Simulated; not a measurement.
**Structure search for Sb2TeO2**

All numbers below come from an electronic-structure code, DFT PBE, scalar-relativistic, plane waves, PAW. Settings: cutoff 420 eV, Γ-centred meshes spaced at most about 0.3 Å⁻¹, and about 0.25 Å⁻¹ or finer for metals (2π included), Gaussian smearing. No spin polarisation.

The zero of energy is the elements' standard structures at the same level (O₂ as a molecule); no fitted shifts are applied.

All energies are static (0 K, no zero-point motion). The comparison covers the computed candidates alone. Spin–orbit coupling, which can matter for Sb and Te, is left out. Kohn–Sham gaps at this level usually fall short of measured ones. The missing spin–orbit coupling can work the other way here. The zero gap of I4/mmm at 19.2 Å³/atom, P4/mbm, I4/mmm at 21.0 Å³/atom, P4/mmm at 22.5 Å³/atom may come from the functional, which often closes small gaps. The reference form of Te is held partly by dispersion forces, which this level lacks.

Invented guesses were relaxed alike, and ends that match in structure were merged. ΔE counts from the first row. Coordination counts O atoms around Sb and Te (those within 1.25 times the shortest such distance or 1.15 times the sum of covalent radii, 1.27 where that leaves under three; a plus sign parts nearer from farther groups; the shortest distance is added where it exceeds 1.18 times the sum of covalent radii; a slash parts the counts of unlike sites). The ends were matched against large subsets of the Crystallography Open Database and the Materials Project, so a missing match doesn't prove that a structure is unreported.

| # | reached from | type and space group | atoms | Å³/atom | coordination | ΔE (meV/atom) | gap on mesh (eV) | in databases |
| --- | --- | --- | --- | --- | --- | --- | --- | --- |
| 1 | YMn2Ge2 type (I4/mmm) | I4/mmm (No. 139) | 5 | 19.2 | Sb 4, Te 8 from 3.7 Å | 0 | 0.00 | no match |
| 2 | NdGe2Pt2 type (Pmn2_1) | Pmn2_1 (No. 31) | 10 | 21.9 | Sb 1+2/3, Te 5+2 from 3.5 Å | 58 | 0.58 | no match |
| 3 | Yb2SeO2 type (P-3m1) | P-3m1 (No. 164) | 5 | 20.1 | Sb 1+3, Te 6 from 3.6 Å | 94 | 0.25 | no match |
| 4 | Nd2CdNi2 type (P4/mbm) | P4/mbm (No. 127) | 10 | 25.5 | Sb 2, Te 8 from 3.6 Å | 162 | 0.00 | no match |
| 5 | BaAs2Pd2 type (P4/mmm) | P4/mmm (No. 123) | 5 | 19.4 | Sb 4, Te 8 from 3.9 Å | 412 | 0.00 | no match |
| 6 | CaP2Pd2 type (I4/mmm) | I4/mmm (No. 139) | 5 | 21.0 | Sb 4, Te 2+8 from 3.1 Å | 465 | 0.00 | no match |
| 7 | CdN2Cl2 type (Cmmm) | Cmmm (No. 65) | 5 | 19.4 | Sb 4 from 2.7 Å, Te 2 | 600 | 0.00 | no match |
| 8 | random cell | P4/mmm (No. 123) | 5 | 22.5 | Sb 1, Te 2+8 from 3.8 Å | 1112 | 0.00 | no match |

The lowest: Space group I4/mmm (No. 139), tetragonal, a = 3.902 Å, c = 12.589 Å. Sb has 4 O at 2.30 Å and 4 Te at 3.37 Å; Te is surrounded by 8 Sb at 3.37 Å and 8 O at 3.70 Å; O has 4 Sb at 2.30 Å, 4 O at 2.76 Å and 4 Te at 3.70 Å. Its energy over the elements is −0.74 eV/atom. Whether it is stable depends on the other phases of the system, which aren't compared here. An observed structure of this formula, if there is one, may be missing.

```xyz
5
Lattice="-1.9510 1.9510 6.2947 1.9510 -1.9510 6.2947 1.9510 1.9510 -6.2947" Properties=species:S:1:pos:R:3 pbc="T T T"
Sb    0.0000    0.0000    8.2319
Sb    0.0000    0.0000    4.3575
Te    0.0000    0.0000    0.0000
O     0.0000    1.9510    3.1474
O     1.9510    0.0000    3.1474
```

The second: Space group Pmn2_1 (No. 31), orthorhombic, a = 4.081 Å, b = 13.040 Å, c = 4.123 Å. Sb on its first site has 1 O at 2.04 Å, 2 O at 2.38 Å, 1 O at 2.76 Å and 2 Te at 3.10 Å; around Sb on its second site lie 3 O at 2.23–2.24 Å, 1 O at 2.81 Å and 2 Te at 3.05–3.19 Å; Te is surrounded by 4 Sb at 3.05–3.19 Å; around O on its first site lie 3 Sb at 2.23–2.24 Å; 1 more site not described. The shortest distance is 2.30 Å (Sb–O) in the first and 2.04 Å (Sb–O) in the second. Cells relaxed within their symmetry can be saddle points.

```cif
data_structure
_symmetry_space_group_name_H-M 'Pmn2_1'
_symmetry_Int_Tables_number 31
_cell_length_a 4.0813
_cell_length_b 13.0398
_cell_length_c 4.1230
_cell_angle_alpha 90.000
_cell_angle_beta 90.000
_cell_angle_gamma 90.000
_cell_volume 219.42
loop_
_atom_site_label
_atom_site_type_symbol
_atom_site_symmetry_multiplicity
_atom_site_Wyckoff_symbol
_atom_site_fract_x
_atom_site_fract_y
_atom_site_fract_z
_atom_site_occupancy
Sb1 Sb 2 a 0.00000 0.09043 0.14563 1
Sb2 Sb 2 a 0.50000 0.41270 0.32940 1
Te1 Te 2 a 0.00000 0.76648 0.30350 1
O1 O 2 a 0.00000 0.47682 0.24482 1
O2 O 2 a 0.50000 0.00232 0.24865 1
```

Some types were kept out of the candidates beforehand, so the set may lack a known form.
